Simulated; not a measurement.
The relaxed structure here is a generated cell of MoS2: the first start was made by placing the elements on the sites of a structure type, and the end was not matched to a known phase here, so it may be hypothetical. Known forms of MoS2 include space group No. 160, 194.

The end point of a relaxation of MoS2. All values below come from PBE (plane waves to 420 eV, PAW, scalar-relativistic).

```
CELL_PARAMETERS angstrom
      5.26798     0.00000     0.00000
      0.00000     6.02303     0.00000
      0.00000     0.00000     3.16125
ATOMIC_POSITIONS crystal
  Mo 0.50000 0.50000 0.50000
  Mo 0.00000 0.00000 0.00000
  S  0.69395 0.85967 0.50000
  S  0.80605 0.35967 0.00000
  S  0.19395 0.64033 0.00000
  S  0.30605 0.14033 0.50000
```

**Question.** Find the space group and the Wyckoff positions (tolerance 0.01 Å).

**Answer.** Space group Pnnm (No. 58); a = 5.2680 Å, b = 6.0230 Å, c = 3.1613 Å, α = β = γ = 90.00°

```json
[
 {"atom": "Mo", "site": "2a", "symmetry": "..2/m", "x": "0.0000", "y": "0.0000", "z": "0.0000"},
 {"atom": "S", "site": "4g", "symmetry": "..m", "x": "0.1939", "y": "0.6403", "z": "0.0000"}
]
```

This is the AFLOW prototype AB2_oP6_58_a_g (as in Fe2C).

**Question.** Give the shortest distances between elements (the closest pairs, up to four, under 3.6 Å).

**Answer.** Mo–S 2.40 Å; S–S 2.65 Å; Mo–Mo 3.16 Å.

```yaml
volume_per_atom: 16.72 Å³
band_gap: no gap (metallic)
Density of states at the Fermi level: about 0.37 states/eV/atom (0.05 eV Fermi–Dirac broadening, 9×8×15 k-mesh)
```

The run was made without spin polarisation, so magnetic order was not tested.

The run could not lose the symmetry of its start, so the end can be a saddle point.

It was reached from a disturbed copy of a P4₂/mnm (No. 136) cell (rutile type), against which it lies -0.06 eV/atom.
